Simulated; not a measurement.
PbS2 (CdCl2 type), relaxed with r2SCAN+rVV10, was run in a plane-wave code under altered settings. All numbers are computed, without spin polarisation but where a row says otherwise.

```yaml
crystal:
  lattice:
    - [1.90988, 1.10267, 5.89738]
    - [-1.90988, 1.10267, 5.89738]
    - [0.00000, -2.20534, 5.89738]
  atoms:
    - { symbol: Pb, position: [0.00000, 0.00000, 0.00000] }
    - { symbol: S, position: [0.24725, 0.24725, 0.24725] }
    - { symbol: S, position: [0.75275, 0.75275, 0.75275] }
```

The base run's other keys:
```yaml
kpoints:
  mp_grid: { grid: [4, 4, 4] }
hamiltonian:
  xc: hse06
scf:
  occupations: { method: fermi_dirac, width: 0.02 }
  n_extra_bands: 4
```

It takes 17 iterations with 1459 plane waves at 420 eV and 13 k points, and leaves a mean stress of -0.35 GPa. The gap over this mesh is 0.764 eV. It ran on 4 threads of Arm Neoverse V1 (shared host).

Outcomes, with energy and stress as changes against the base:
```csv
setting,outcome,ΔF (meV/atom),Δ mean stress (GPa),gap on the mesh (eV),iterations,wall time
"PBE hybrid, exx coeff -0.2, unscreened",refused,–,–,–,–,0.02 s
"PBE hybrid, exx coeff 1.5, omega 0.5 1/Å",refused,–,–,–,–,0.02 s
"PBE hybrid, exx coeff -0.2, omega 0.5 1/Å",refused,–,–,–,–,0.02 s
"PBE hybrid, exx coeff 0.3, omega 0.3 1/Å",converged,–,-0.2,0.704,16,13 s
scf.n_extra_bands: 1,converged,0.0,0.0,0.764,18,15 s
```
A dash marks a value that wasn't obtained or can't be compared. Stress is positive in compression. The base took 12 s.

- PBE hybrid, exx coeff -0.2, unscreened. It is rejected at once. Error: invalid value for `hamiltonian.xc.exx.coeff`: must be finite and in (0, 1]; got -0.2
- PBE hybrid, exx coeff 1.5, omega 0.5 1/Å. The input is refused before any iteration. Error: invalid value for `hamiltonian.xc.exx.coeff`: must be finite and in (0, 1]; got 1.5
- PBE hybrid, exx coeff -0.2, omega 0.5 1/Å. It is rejected at once. Error: invalid value for `hamiltonian.xc.exx.coeff`: must be finite and in (0, 1]; got -0.2
- PBE hybrid, exx coeff 0.3, omega 0.3 1/Å. That is 30 % exact exchange, screened with ω = 0.3 1/Å, against HSE06's 25 % screened at 0.208 1/Å. The mean stress moves by -0.2 GPa and the gap on the mesh by -0.060 eV (to 0.704). Totals of different functionals aren't comparable.

Within 1 meV an atom, 0.1 GPa and 0.005 eV of the base stay: scf.n_extra_bands: 1.

Spin-orbit coupling is left out; in compounds of Pb, Bi, Tl or Hg it can lower a gap by up to about 1 eV, split its edges or invert the bands.

The stress of a hybrid is loosely converged in these runs.

The meshes of the hybrids are coarse, so their gaps aren't converged to the digits shown.
